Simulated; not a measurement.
Here is the system:

TiAl:
```yaml
crystal:
  lattice:
    - [2.82160, 0.00000, 0.00000]
    - [0.00000, 2.82160, 0.00000]
    - [0.00000, 0.00000, 4.07720]
  atoms:
    - { symbol: Ti, position: [0.50000, 0.50000, 0.50000] }
    - { symbol: Al, position: [0.00000, 0.00000, 0.00000] }
```

This is the PBE-relaxed structure.

### Question
All from DFT-PBE with PAW potentials, unless another level is named. Estimate the density of states at the Fermi level.

### Answer
0.90 states/eV per atom (mean over ±0.08 eV).

### Question
What about the formation energy from the elements (no fitted shifts)?

### Answer
-0.40 eV/atom.

Space group P4/mmm (L1₀ or tetragonal B2). The cell was relaxed with PBE under the symmetry of its start. The run is not spin-polarised. The references are the lowest solids computed at this level, not always the standard phases.

Potentials: the earlier of the program's two PAW sets.
